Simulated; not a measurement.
Two runs on Gd

The cell comes from COD entry 9010991, which wasn't checked; take it as a given geometry. The listed cell was then made from it by scaling, straining or moving an atom.

First run: DFT, PBE, all-electron LAPW, scalar-relativistic.

Command: `dft run input.yaml --threads 1 --pin off --max-ram 3072MiB --backend cpu --events-out ev --progress --plain --runs-dir out` The run took about 110 s on 1 thread of a shared machine.

```yaml
crystal:
  lattice:
    - [3.7304835253, 0.0, 0.0]
    - [-1.8652417626, 3.2306935013, 0.0]
    - [0.0, 0.0, 5.9328641456]
  atoms:
    - { symbol: Gd, position: [0.3333333333, 0.6666666667, 0.25], spin: 7.0 }
    - { symbol: Gd, position: [0.6666666667, 0.3333333333, 0.75], spin: 7.0 }
magnetization:
  spin_polarized: true
kpoints:
  mp_grid: { grid: [10, 10, 6] }
scf:
  occupations: { method: fermi_dirac, width: 0.05 }
hamiltonian:
  xc: pbe
  pseudopotentials: { kind: all_electron, lapw: { basis_error: 0.001 } }
output:
  forces: true
  stress: true
relax:
  f_tol: 0.005
  max_steps: 80
  cell: {}
```

Result: converged; relaxed volume 33.585 Å³/atom; moment 15.33 μB; 40 SCF iterations in all.

Where the f shell is localised, expect the real compound to differ from this run without U.

Spin–orbit coupling is left out, though it moves levels of the heavy atoms by tenths of an eV or more.

The input is then changed:

```diff
@@ -10,5 +10,5 @@
   spin_polarized: true
 kpoints:
-  mp_grid: { grid: [10, 10, 6] }
+  mp_grid: { grid: [5, 5, 3] }
 scf:
   occupations: { method: fermi_dirac, width: 0.05 }
@@ -16,4 +16,5 @@
   xc: pbe
   pseudopotentials: { kind: all_electron, lapw: { basis_error: 0.001 } }
+  hubbard: { sites: [{ species: Gd, l: f, u_eff: 5.0 }], double_counting: fll }
 output:
   forces: true
@@ -23,3 +24,5 @@
   max_steps: 80
   cell: {}
+basis:
+  xc_grid: 4
```

Q: Predict the outcome of the changed run.

A: It converged; relaxed volume 33.882 Å³/atom; moment 15.64 μB; 36 SCF iterations in all.
